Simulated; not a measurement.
An input:

Input:
```yaml
crystal:
  lattice:
    - [2.5969444066, 0.0, 0.0]
    - [-1.2984722033, 2.2490198284, 0.0]
    - [0.0, 0.0, 5.8237819667]
  atoms:
    - { symbol: B, position: [0.5, 0.0, 0.5] }
    - { symbol: B, position: [0.0, 0.5, 0.1666666667] }
    - { symbol: B, position: [0.5, 0.5, 0.8333333333] }
    - { symbol: N, position: [0.5, 0.0, 0.0] }
    - { symbol: N, position: [0.0, 0.5, 0.6666666667] }
    - { symbol: N, position: [0.5, 0.5, 0.3333333333] }
kpoints:
  mp_grid: { grid: [12, 12, 5] }
  band_path:
    path:
      - [[0.0, 0.0, 0.0], [0.5, 0.0, 0.0], [0.3333333333, 0.3333333333, 0.0], [0.0, 0.0, 0.0], [0.0, 0.0, 0.5], [0.5, 0.0, 0.5], [0.3333333333, 0.3333333333, 0.5], [0.0, 0.0, 0.5]]  # Γ-M-K-Γ-A-L-H-A
      - [[0.5, 0.0, 0.5], [0.5, 0.0, 0.0]]  # L-M
      - [[0.3333333333, 0.3333333333, 0.5], [0.3333333333, 0.3333333333, 0.0]]  # H-K
      - [VBM, CBM]
    npoints: 12
hamiltonian:
  xc: r2scan
  dispersion: d4
  pseudopotentials: { kind: paw }
scf:
  n_extra_bands: 12
  convergence: { dr2_threshold: 0.0000000001 }
  occupations: { method: fixed }
checkpoint: { write: static.run }
output:
  forces: true
  stress: true
  eigenvalues: true
  cutoff_correction: 700 eV
  dos:
    e_range: [-15.0, 12.0]
    de: 0.05
    nscf_kmesh: { grid: [18, 18, 7] }
    projected: { site_lists: { cell: [B, N] } }
```

Question: How many symmetry operations and irreducible k-points will the run report?

Answer: 12 operations, 57 of 720 k-points.

Question: With a cutoff of 500 eV, how many plane waves at Γ?

Answer: 897.

It took roughly 50 core-seconds on shared server cores.

Space group P6_222. The start of the workflow was typed in or built on a structure type; neither database checked (COD, Materials Project) lists it. It is not the phase usual at ambient conditions (space group No. 186, 194, 216). The cell was relaxed with r²SCAN+D4 under the symmetry of its start; whether a distortion lowers the energy is not shown.

Potentials: the later of the program's two PAW sets.

The program is a plane-wave DFT code.
